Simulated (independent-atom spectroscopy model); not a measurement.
# X-ray fluorescence of Cu₂P₃O₁₀

Material: Cu₂P₃O₁₀, density 3.548 g/cm³ (from a DFT-relaxed cell). Calculated with the Sherman equation for a thick sample under monochromatic light: primary fluorescence only, ideal detector. Only a fixed set of main lines is modelled (Kα, Kβ; from Sc Lℓ, Lη, Lα, Lβ1-4,6,15, Lγ1-3; from Gd Mα and Mβ, which are rough), and Siegbahn partners within 80 eV are merged at their weighted mean. Lines under 1 keV or 0.3 % are left out.

Conditions: 20.216 keV photons, incidence 45°, take-off 45° from the surface.

```
energy (keV)  assignment  relative intensity  depth (μm)
       8.041    Cu Kα1,2               100.0          37
       8.905    Cu Kβ1,3                16.6          46
```

The depth is the 1/e sampling depth of each line in this geometry.

No peak is listed for P, O: its lines are not excited, lie outside the range or fall under the cut.
